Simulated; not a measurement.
**Polymorphs of Ge₂Pd**

Theory: DFT PBE, scalar-relativistic, plane waves, PAW. All cells share a 420 eV cutoff and Γ-centred k meshes spaced at most about 0.3 Å⁻¹ (about 0.25 or finer for metals, 2π included). No spin polarisation.

The zero of energy is the elements' standard structures at the same level; no fitted shifts are applied.

All energies are static (0 K, no zero-point motion). Larger cells and other orderings weren't all tried, so the list isn't exhaustive.

Invented guesses were relaxed alike, and ends that match in structure were merged. ΔE counts from the first row. Coordination counts Ge atoms around Pd (those within 1.25 times the shortest such distance or 1.15 times the sum of covalent radii, 1.27 where that leaves under three; the shortest distance is added where it exceeds 1.18 times the sum of covalent radii). The ends were matched against large subsets of the Crystallography Open Database and the Materials Project, so a missing match doesn't prove that a structure is unreported.

```
#                                       reached from                type and space group  atoms  Å³/atom      coordination  ΔE (meV/atom)  gap on mesh (eV)  in databases
1  cadmium chloride type (R-3m), changed on relaxing      anti-fluorite, Fm-3m (No. 225)      3     18.7              Pd 8              0              0.00      no match
2                                        random cell                    P6/mmm (No. 191)      3     18.3              Pd 2            308              0.00      no match
3                     cubic Laves (C15) type (Fd-3m)  cubic Laves (C15), Fd-3m (No. 227)      6     18.1  Pd 12 from 3.1 Å            493              0.00      no match
```

The lowest: Space group Fm-3m (No. 225), cubic, a = 6.077 Å. Around Ge lie 4 Pd at 2.63 Å and 6 Ge at 3.04 Å; around Pd lie 8 Ge at 2.63 Å. Its energy over the elements is −0.21 eV/atom. A negative formation energy is needed for stability but isn't enough: competing phases decide. An observed structure of this formula, if there is one, may be missing.

```yaml
crystal:
  lattice:
    - [0.00000, 3.03837, 3.03837]
    - [3.03837, 0.00000, 3.03837]
    - [3.03837, 3.03837, 0.00000]
  atoms:
    - { symbol: Ge, position: [0.75000, 0.75000, 0.75000] }
    - { symbol: Ge, position: [0.25000, 0.25000, 0.25000] }
    - { symbol: Pd, position: [0.00000, 0.00000, 0.00000] }
```

The second: Space group P6/mmm (No. 191), hexagonal, a = 2.837 Å, c = 7.869 Å. Ge is surrounded by 1 Pd at 2.50 Å and 7 Ge at 2.84–2.88 Å; Pd has 2 Ge at 2.50 Å and 6 Pd at 2.84 Å. Counting Ge atoms around Pd, the first has Pd 8 and the second has Pd 2. Cells relaxed within their symmetry can be saddle points. Some types were kept out of the candidates beforehand, so the set may lack a known form.
